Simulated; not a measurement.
A starting guess for Mo3Os:

```yaml
crystal:
  lattice:
    - [3.89813, 0.00000, 0.00000]
    - [0.00000, 3.89813, 0.00000]
    - [0.00000, 0.00000, 3.89813]
  atoms:
    - { symbol: Mo, position: [0.00000, 0.50000, 0.50000] }
    - { symbol: Mo, position: [0.50000, 0.50000, 0.00000] }
    - { symbol: Mo, position: [0.50000, 0.00000, 0.50000] }
    - { symbol: Os, position: [0.00000, 0.00000, 0.00000] }
```

What pressure does the unnamed program at the PBE level (PAW) find here?

14.2 GPa.

Cell and atoms are relaxed under the start's symmetry. What changes?

The volume grows by 4.8 % and the energy changes by -30 meV/atom; space group Pm-3m. Structure at the end of this first relaxation, on a coarse k-mesh:
```yaml
crystal:
  lattice:
    - [3.95918, 0.00000, 0.00000]
    - [0.00000, 3.95918, 0.00000]
    - [0.00000, 0.00000, 3.95918]
  atoms:
    - { symbol: Mo, position: [0.00000, 0.50000, 0.50000] }
    - { symbol: Mo, position: [0.50000, 0.50000, 0.00000] }
    - { symbol: Mo, position: [0.50000, 0.00000, 0.50000] }
    - { symbol: Os, position: [0.00000, 0.00000, 0.00000] }
```

A made-up cell: these elements were put on the sites of a structure type; neither database checked (COD, Materials Project) lists it. COD files the formula under space group No. 223, so this cell is another polymorph or a model. Its standing as an ambient phase is unchecked. The cell was relaxed with PBE under the symmetry of its start; whether a distortion lowers the energy is not shown. The run is not spin-polarised. Spin–orbit coupling is left out wherever it is not named.

Potentials: the earlier of the program's two PAW sets.
